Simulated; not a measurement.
Level of theory: DFT, PBE, scalar-relativistic, no spin polarisation; plane waves to 600 eV with PAW datasets, 8×8×8 k-mesh, Gaussian smearing of 0.05 eV. The datasets are the program's generated set soft_2.

A crystal of composition XAg, relaxed at this level of theory, gives this pattern between 10° and 80°.

Cu Kα1 powder pattern (kinematic, no thermal factors).
2θ (°) (relative intensity): 20.91 (11), 29.74 (100), 36.63 (4), 42.56 (19), 47.87 (6), 52.78 (41), 61.76 (13), 65.96 (3), 70.03 (18), 74.00 (2), 77.89 (4)

Question: Which lattice and cell does the pattern come from?

Answer: Cubic, space group Pm-3m (No. 221), a = 4.245 Å, b = 4.245 Å, c = 4.245 Å, α = 90.00°, β = 90.00°, γ = 90.00°. The line positions fix the lattice at most, not the space group, and lines under 1 % of the strongest aren't listed; this is the group of the computed cell.

A compound XAg has these computed properties.

* Band gap: zero (metallic)
* Density of states at the Fermi level: 1.2 states/(eV·atom)
* Bader charges: X 1.06; Ag -1.06 e
* Formation energy from the elements (0 K, uncorrected): -0.17 eV/atom
* Bulk modulus (Birch–Murnaghan): 22 GPa
* Pressure derivative B0′: 4.5

Sites: X on 1a, Ag on 1b.

Question: Which element is X?
A. Ra
B. Th
C. Ac
D. Fr

Answer: A. X is Ra, so the compound is RaAg.

The structure was built from a prototype; whether the compound forms in it isn't claimed.

These numbers lack spin–orbit coupling.

Time and hardware: 8 of the runs behind this (PBE single point; inputs of 2 atoms) took 7.3 to 33 s of wall time each (median 8.1 s), on 2 threads (processor not recorded). The program was a development build.
